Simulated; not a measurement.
Input file for the unnamed code:

Unnamed-code input:
```yaml
crystal:
  lattice:
    - [5.0449348855, 0.0, 0.0]
    - [0.0, 3.1542070233, 0.0]
    - [-0.0113867431, 0.0, 5.4959510467]
  atoms:
    - { symbol: Mg, position: [0.4898097551, 0.0, 0.3341709501] }
    - { symbol: Al, position: [0.0147775098, 0.5, 0.154214404] }
    - { symbol: O, position: [0.905249481, 0.0, 0.3343171688] }
    - { symbol: N, position: [0.3708359623, 0.5, 0.1511291866] }
    - { symbol: Al, position: [0.4866362787, 0.5, 0.8356554276] }
    - { symbol: Al, position: [0.0073134113, 0.0, 0.6778786233] }
    - { symbol: N, position: [0.8723713213, 0.5, 0.8309594766] }
    - { symbol: N, position: [0.3730062804, 0.0, 0.681674763] }
kpoints:
  mp_grid: { grid: [6, 9, 5] }
hamiltonian:
  xc: pbesol
  pseudopotentials: { paw: { folder: ./paw }, kind: paw }
scf:
  occupations: { method: fixed }
elastic: { mode: relaxed_ion, stencil: two_point, amplitude: 0.005, f_tol: 0.0005 }
output: { polarization: {} }
```

Output (shortened):

```
Pseudopotentials: kind: paw
Pseudopotential: Mg, paw, valence charge 10
Pseudopotential: Al, paw, valence charge 3
Pseudopotential: O, paw, valence charge 6
Pseudopotential: N, paw, valence charge 5
Functional definition: PBEsol
Crystal: 8 atoms, lattice volume = 87.456 Å³
Basis set: ecut = 420 eV, 1709 PW (Γ), exchange–correlation on 72×48×80 points (8 copies of the dense FFT grid, shifted against one another)
Bands: 28, of which v1, the nominal top of the filled ones, is band 20 counted from 1 (19 counted from 0)
Symmetry: 2 space group operations
Space group: Pm (ITA 6), of the structure as read, at distance tolerance 4.4e-5 Å
k-points: 80 of 270 (time reversal used)
PAW frozen core: Mg, regenerated for the run's functional, and the local potential with it
PAW frozen core: Al, regenerated for the run's functional, and the local potential with it
PAW frozen core: O, regenerated for the run's functional, and the local potential with it
PAW frozen core: N, regenerated for the run's functional, and the local potential with it
Initial density: superposition of atomic densities (chi_scale 0.1, normalization cell, long waves kept (reshape's long-wave potential 0.11 eV rms))
Initial wavefunctions: pseudopotential atomic-orbital guess
Eigensolver: davidson
Functional: x = pbesol(κ = 0.804, μ = 0.12345679012345678), c = pbesol(β = 0.046)
all-band conjugate gradients solve this SCF's bands
SCF 1 converged in 16 iterations: F = -5192.158320 eV  dr2 = 5.61e-14
relax step   1: F+E_penalty+E_count = -5192.15832008 eV  Δ(F+E_penalty+E_count) = +0.000e0 eV  max|allowed force component| = 1.801e-3 eV/Å  Δτ_max = 0.0000 Å  (16 SCF iters, accepted)
Crystal: 8 atoms, lattice volume = 87.456 Å³
Initial density: handed on by an earlier stage of this run
Initial wavefunctions: pseudopotential atomic-orbital guess (no wavefunctions were taken with the density)
SCF 2 converged in 10 iterations: F = -5192.158320 eV  dr2 = 1.51e-14
relax step   2: F+E_penalty+E_count = -5192.15832031 eV  Δ(F+E_penalty+E_count) = -2.228e-7 eV  max|allowed force component| = 1.048e-3 eV/Å  Δτ_max = 0.0001 Å  (10 SCF iters, accepted)
density extrapolation: transplant  |δρ|_rms = 6.391e-2 e/Å³  SAD shift = 9.622e-5 e/Å³
Crystal: 8 atoms, lattice volume = 87.456 Å³
Initial wavefunctions: those handed on with the density
SCF 3 converged in 8 iterations: F = -5192.158320 eV  dr2 = 2.49e-14
relax step   3: F+E_penalty+E_count = -5192.15832040 eV  Δ(F+E_penalty+E_count) = -9.389e-8 eV  max|allowed force component| = 1.833e-4 eV/Å  Δτ_max = 0.0000 Å  (8 SCF iters, accepted)
Crystal: 8 atoms, lattice volume = 87.456 Å³
[...]
Free energy (F): -5192.158320 eV
Harris-Foulkes:  -5192.158320 eV  (|F-HF|=0.00e0)
Internal energy: -5192.158320 eV  (E = F + TS)
E sigma→0 (E₀):  -5192.158320 eV
Fermi energy:    7.494286 eV
--- Per-component energies (eV) ---
  E_band       = -286.706833
  E_kinetic    = 707.319098
  E_local      = -2842.646687  (includes V_loc(G=0)·N_el)
  E_nonlocal   = 382.002276
  E_hartree    = 1033.319463
  E_xc         = -391.806281
  E_vxc        = -445.506149  (∫ρ·V_xc dr)
  E_paw        = -2186.037955  (= ΣΔE_a)
  E_vpaw       = -154.517467  (= ΣTr[D̂ρ^β])
  E_aug_tail   = 0.003175  (compensation charges beyond the density's cutoff)
  E_ewald      = -1894.547273
  E_core_change = 0.235864  (= ΣΔE_core)
  E_smearing   =  0.000000  (= −TS)
  E_closure    =  0.000000  (closes the sum)
  Σ components = -5192.158320   (vs F -5192.158320, Δ=0.00e0)
--- Forces (eV/Å), atoms counted from 1 ---
  atom   1  Mg    -0.00003337     0.00000000     0.00005201
  atom   2  Al    -0.00001279     0.00000000    -0.00011564
  atom   3  O      0.00005474     0.00000000     0.00018321
  atom   4  N      0.00002464     0.00000000    -0.00001559
  atom   5  Al    -0.00003152     0.00000000    -0.00006461
  atom   6  Al    -0.00004016     0.00000000    -0.00007337
  atom   7  N      0.00000875     0.00000000     0.00007144
  atom   8  N      0.00003468     0.00000000    -0.00003812
  max |Σ_I F_I| component: 4.97e-6 eV/Å
--- Stress (GPa, compression-positive) ---
       -0.007266       0.000000      -0.001566
        0.000000      -0.004596       0.000000
       -0.001522       0.000000       0.023444
  P = ⅓ Tr σ = 0.0039 GPa (0.039 kbar)
  The stress holds the Pulay correction. Without it, at fixed plane waves, as pw.x and ABINIT print it: P = -0.2791 GPa
  The stress includes an estimate of the error left by incomplete SCF convergence (largest component  0.0000 GPa; it does not cover the PAW one-centre terms).
--- Band table (eV; the first three rows and the last of 80) ---
  k-point 0: bands = ["-65.0282", "-32.0427", "-31.9530", "-31.9516", "-12.1261", "-7.5497", "-5.8274", "-5.1822", "0.5149", "0.8903", "2.6842", "2.7663", "3.3844", "4.5014", "4.9993", "5.0453", "6.2998", "6.4308", "7.1299", "7.4943", "9.2938", "11.9020", …
  k-point 1: bands = ["-65.0282", "-32.0427", "-31.9531", "-31.9516", "-12.1184", "-7.5704", "-5.7967", "-5.2515", "0.7133", "1.0575", "2.5212", "2.6971", "3.4904", "4.2074", "5.0186", "5.1386", "6.3129", "6.3826", "6.6495", "7.4707", "9.8992", "12.0611", …
  k-point 2: bands = ["-65.0282", "-32.0427", "-31.9531", "-31.9516", "-12.1058", "-7.6056", "-5.6991", "-5.4090", "1.1346", "1.5175", "1.9834", "2.7185", "3.1402", "4.4135", "4.9745", "5.3664", "5.5882", "6.3364", "6.4584", "7.4310", "11.0223", "12.0807", …
  k-point 79: bands = ["-65.0268", "-32.0403", "-31.9793", "-31.9498", "-11.7605", "-6.4164", "-5.4644", "-5.0655", "0.0825", "0.5401", "1.6736", "2.0881", "2.9456", "4.0671", "4.5792", "5.2678", "5.4832", "5.6463", "6.1338", "6.6677", "10.9991", "11.8378", …
  band table: 28 of 28 bands, residual norms ≤ 1.0e-3 eV
--- Elastic constants: 6 strain directions × 2 members + reference (group order 2) ---
  dense FFT box of the reference and of every strained cell: 36×24×40
  strains applied: 11, 22, 33, 23, 13, 12; error gains …
  reference relaxed by the batch: 3 steps …
  largest displacement 9.9e-5 Å; the constants are those of the deck's cell at these positions:
  atoms:
    - { symbol: Mg, position: [0.4898029754130268, 0.0, 0.33416829668100906] }
    - { symbol: Al, position: [0.014790359797792575, 0.49999999999999994, 0.15420089505537005] }
    - { symbol: O, position: [0.9052501453768834, 0.0, 0.33430537768815904] }
    - { symbol: N, position: [0.37083725389523686, 0.49999999999999994, 0.15113697667132464] }
    - { symbol: Al, position: [0.48664047437579316, 0.49999999999999994, 0.83566712479673] }
    - { symbol: Al, position: [0.007298689157449628, 0.0, 0.6778774526555768] }
    - { symbol: N, position: [0.8723744589903005, 0.49999999999999994, 0.8309741146299602] }
    - { symbol: N, position: [0.3730056428935166, 0.0, 0.6816697618218696] }
  C = ∂σ_k/∂η_j (tension-positive GPa; Voigt order 11 22 33 23 13 12):
       265.304     97.875     98.602      0.000      0.263      0.000
        97.926    306.636    115.873      0.000     -1.897      0.000
        98.687    115.895    291.273      0.000     -2.007      0.000
         0.000      0.000      0.000     84.278      0.000     -2.124
         0.255     -1.907     -1.994      0.000     82.611      0.000
         0.000      0.000      0.000     -2.111      0.000     87.034
  reference stress σ⁰ (GPa):      0.007      0.005     -0.023      0.000      0.002      0.000
  moduli (Voigt/Reuss/Hill, GPa): K = 165.34/164.22/164.78   G = 87.50/87.18/87.34   E = 222.68   ν = 0.275
  mechanically stable: yes (min eigenvalue of sym C = 82.57 GPa)
  e, the proper piezoelectric tensor (elastic.mode: relaxed_ion; C/m²; rows x y z; Voigt order 11 22 33 23 13 12):
       1.56664   -0.59288   -0.63112    0.00000   -0.02507    0.00000
       0.00000    0.00000    0.00000   -0.48543    0.00000   -0.39608
       0.03034   -0.35684    0.46167    0.00000   -0.38462    0.00000
  ±, each entry's uncertainty from the finite density of the strings (C/m²), an estimate: the size of the correction for it that the entry includes:
       0.00524    0.00033    0.00035    0.00000    0.00002    0.00000
       0.00000    0.00000    0.00000    0.00126    0.00000    0.00095
       0.00014    0.00119    0.00107    0.00000    0.00081    0.00000
  strain η (Voigt 11):  stress-route row diagonal C_11 = 265.30 GPa, energy-path curvature d²(F+E_count+ΔE)/dδ²/Ω₀ = 265.55 GPa
         δ    σ_11 (GPa)             F (eV)   n_scf  n_hpsi   n_pw
    -5.000e-3      -1.3162       -5192.1565074      10   38132   1719   relax 6 steps, max|allowed force component| 1.15e-4 eV/Å
     5.000e-3       1.3368       -5192.1564927      10   38183   1737   relax 6 steps, max|allowed force component| 1.29e-4 eV/Å
  strain η (Voigt 22):  stress-route row diagonal C_22 = 306.64 GPa, energy-path curvature d²(F+E_count+ΔE)/dδ²/Ω₀ = 306.86 GPa
         δ    σ_22 (GPa)             F (eV)   n_scf  n_hpsi   n_pw
    -5.000e-3      -1.5475       -5192.1561833      10   38242   1715   relax 6 steps, max|allowed force component| 4.13e-4 eV/Å
     5.000e-3       1.5189       -5192.1562619      10   39302   1733   relax 6 steps, max|allowed force component| 3.89e-4 eV/Å
  strain η (Voigt 33):  stress-route row diagonal C_33 = 291.27 GPa, energy-path curvature d²(F+E_count+ΔE)/dδ²/Ω₀ = 291.19 GPa
         δ    σ_33 (GPa)             F (eV)   n_scf  n_hpsi   n_pw
    -5.000e-3      -1.4919       -5192.1562301      10   38205   1717   relax 6 steps, max|allowed force component| 1.12e-4 eV/Å
     5.000e-3       1.4208       -5192.1564441      10   38128   1733   relax 7 steps, max|allowed force component| 7.87e-5 eV/Å
  strain η (Voigt 23):  stress-route row diagonal C_44 = 84.28 GPa, energy-path curvature d²(F+E_count+ΔE)/dδ²/Ω₀ = 84.33 GPa
         δ    σ_23 (GPa)             F (eV)   n_scf  n_hpsi   n_pw
    -5.000e-3      -0.4214       -5192.1577343      10   64892   1724   relax 4 steps, max|allowed force component| 4.05e-4 eV/Å
     5.000e-3       0.4214       -5192.1577343      10   64892   1724   relax 4 steps, max|allowed force component| 4.05e-4 eV/Å
  strain η (Voigt 13):  stress-route row diagonal C_55 = 82.61 GPa, energy-path curvature d²(F+E_count+ΔE)/dδ²/Ω₀ = 82.63 GPa
         δ    σ_13 (GPa)             F (eV)   n_scf  n_hpsi   n_pw
    -5.000e-3      -0.4119       -5192.1577547      10   38182   1725   relax 6 steps, max|allowed force component| 7.54e-5 eV/Å
     5.000e-3       0.4143       -5192.1577482      10   38152   1726   relax 6 steps, max|allowed force component| 2.38e-4 eV/Å
  strain η (Voigt 12):  stress-route row diagonal C_66 = 87.03 GPa, energy-path curvature d²(F+E_count+ΔE)/dδ²/Ω₀ = 87.05 GPa
         δ    σ_12 (GPa)             F (eV)   n_scf  n_hpsi   n_pw
    -5.000e-3      -0.4352       -5192.1577324      10   64880   1727   relax 4 steps, max|allowed force component| 3.62e-4 eV/Å
     5.000e-3       0.4352       -5192.1577324      10   64865   1727   relax 4 steps, max|allowed force component| 3.62e-4 eV/Å
--- Formal polarisation (Berry phase): one branch of a lattice of values; only differences between neighbouring runs are physical ---
  axis  mesh            electronic          ionic      p = total  spread (rad)  least overlap  resolved gap  δp at fixed H ≤   (phases in cycles; p mod 1 …
  b1    6×9×5          -0.07127715    19.93680598    19.86552883      0.047000         0.9365        1.7995           2.8e-6
  b2    6×9×5           0.00000000     8.00000000     8.00000000      0.000000         0.9334        1.7995           3.5e-6
  b3    6×9×5          -0.65403929    18.66965592    18.01561662      0.045871         0.9329        1.7995           2.4e-6
  quantum along a1:   0.05768554 e/Å² =    92.422422 µC/cm²
  quantum along a2:   0.03606630 e/Å² =    57.784582 µC/cm²
  quantum along a3:   0.06284275 e/Å² =   100.685184 µC/cm²
  P = (  1.14360809,   0.28853039,   1.13214844) e/Å² = ( 1832.262163,   462.276653,  1813.901774) µC/cm²  (mod the quanta)
```

Cost: about 40 core-minutes (a rough figure) on shared cores.

The start of the workflow was typed in or built on a structure type; neither database checked (COD, Materials Project) lists it. Its standing as an ambient phase is unchecked. The PBEsol relaxation kept the symmetry of its start; whether a distortion lowers the energy is not shown.

Potentials: the earlier of the program's two PAW sets. The files were generated under PBE; for other functionals the program regenerates the frozen cores, and for LDA and PBEsol the local potential too.

The unnamed code is a plane-wave DFT program.
